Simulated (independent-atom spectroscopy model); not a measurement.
Simulated microprobe data: single-scattering Monte Carlo (8000 tracks, Dirac elastic cross sections, Joy-Luo stopping), k-ratios against notional pure-element standards, absorption on the way out, no fluorescence or Coster-Kronig feeding. H to Be give no line.

Question: At 15 keV and take-off angle 40° a compound of density 3.781 g/cm³ gives the k-ratios La Lα 0.488, Cl Kα 0.422. It holds only these elements. What is its simplest formula?

Answer: The composition follows by iterating the matrix correction: LaCl₃, with mass fractions La 56.6 %, Cl 43.4 %. The matrix corrections, mass fraction over k-ratio, are La 1.16, Cl 1.03; the escaping fractions of the generated X-rays are La 0.92, Cl 0.82.

Run: 0.82 s of CPU time on 1 thread of Intel(R) Xeon(R) Processor @ 2.60GHz (shared host), peak memory 0.87 GiB. The time includes the standards where they had not yet been cached.
